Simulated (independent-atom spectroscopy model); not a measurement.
X-ray reflectivity of WSe₂ / Si

Simulated: specular X-ray reflectivity by Parratt recursion with Névot-Croce roughness and Henke factors; no beam divergence or background; θ is the grazing angle of incidence, not 2θ. Photon energy 6930.3 eV; layers from the top.

```tsv
layer	density (g/cm³)	thickness (nm)	roughness of its top (nm)
WSe₂	8.7	4.2	0.33
Si	2.33	substrate	0.13
```

| θ (°) | log₁₀ R |
| --- | --- |
| 0.1 | -0.02 |
| 0.15 | -0.03 |
| 0.2 | -0.04 |
| 0.25 | -0.08 |
| 0.3 | -0.31 |
| 0.35 | -0.46 |
| 0.4 | -0.60 |
| 0.45 | -0.73 |
| 0.5 | -0.85 |
| 0.55 | -0.98 |
| 0.6 | -1.11 |
| 0.65 | -1.24 |
| 0.7 | -1.38 |
| 0.75 | -1.52 |
| 0.8 | -1.66 |
| 0.85 | -1.82 |
| 0.9 | -1.99 |
| 0.95 | -2.16 |
| 1 | -2.36 |
| 1.05 | -2.58 |
| 1.1 | -2.83 |
| 1.15 | -3.12 |
| 1.2 | -3.47 |
| 1.25 | -3.90 |
| 1.3 | -4.26 |
| 1.35 | -4.13 |
| 1.4 | -3.85 |
| 1.45 | -3.64 |
| 1.5 | -3.50 |
| 1.55 | -3.41 |
| 1.6 | -3.35 |
| 1.65 | -3.32 |
| 1.7 | -3.30 |
| 1.75 | -3.31 |
| 1.8 | -3.33 |
| 1.85 | -3.37 |
| 1.9 | -3.42 |
| 1.95 | -3.49 |
| 2 | -3.57 |
| 2.05 | -3.67 |
| 2.1 | -3.78 |
| 2.15 | -3.91 |
| 2.2 | -4.07 |
| 2.25 | -4.26 |
| 2.3 | -4.49 |
| 2.35 | -4.80 |
| 2.4 | -5.23 |
| 2.45 | -6.03 |
| 2.5 | -6.89 |
| 2.55 | -5.62 |

The reflectivity stays below one half from 0.3° on. Away from its ends the grid shows 2 minima deeper than 0.02 in log₁₀ R, and log₁₀ R is -5.6 at 2.55°.
